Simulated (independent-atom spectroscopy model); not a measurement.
Photoelectron survey of LuTiGe

Material: LuTiGe, density 8.22 g/cm³ (from a DFT-relaxed cell). Simulated survey. Each area is atoms × Dirac-Hartree-Slater cross section × dipole angular factor (unpolarised light) × TPP-2M mean free path, with flat transmission and tabulated elemental binding energies, so there are no chemical shifts. The TPP-2M gap parameter is set to 0, which shortens the paths if the solid is an insulator. At this photon energy non-dipole terms are ignored and TPP-2M is extrapolated. Listed are full shells bound by more than 14 eV, with kinetic energy above 150 eV and area above 1 % of the strongest (a doublet is listed only if both partners pass the cuts on binding and kinetic energy, and then whole if its stronger partner passes 1 %); Auger lines and the 2s levels of N, O and F are left out, and shallow levels are bands in real solids.

Conditions: photon energy 9251.7 eV, 54.7° between source and analyser.

Peaks as binding energy (eV) (assignment, relative intensity): 26.7 (Lu 5p3/2, 3.4), 33.6 (Lu 5p1/2, 2.2), 57.3 (Lu 5s, 2.7), 58.7 (Ti 3s, 1.5), 120.8 (Ge 3p3/2, 3.1), 124.9 (Ge 3p1/2, 1.7), 180.1 (Ge 3s, 5.8), 196.3 (Lu 4d5/2, 13.0), 206.1 (Lu 4d3/2, 9.9), 359.2 (Lu 4p3/2, 25.9), 412.4 (Lu 4p1/2, 15.5), 453.8 (Ti 2p3/2, 2.9), 460.2 (Ti 2p1/2, 1.6), 506.8 (Lu 4s, 15.2), 560.9 (Ti 2s, 10.6), 1217.0 (Ge 2p3/2, 20.8), 1248.1 (Ge 2p1/2, 11.4), 1414.6 (Ge 2s, 33.7), 1589.0 (Lu 3d5/2, 58.5), 1639.0 (Lu 3d3/2, 43.9), 2024.0 (Lu 3p3/2, 100.0), 2264.0 (Lu 3p1/2, 57.1), 2491.0 (Lu 3s, 48.2), 4966.0 (Ti 1s, 83.1).

**Question.** How do the shares of the listed intensity compare with the atomic fractions?

**Answer.** Lu: 69.2 % of the intensity, 33.3 % of the atoms; Ti: 17.5 % of the intensity, 33.3 % of the atoms; Ge: 13.4 % of the intensity, 33.3 % of the atoms. Subshell cross sections and mean free paths differ from peak to peak.
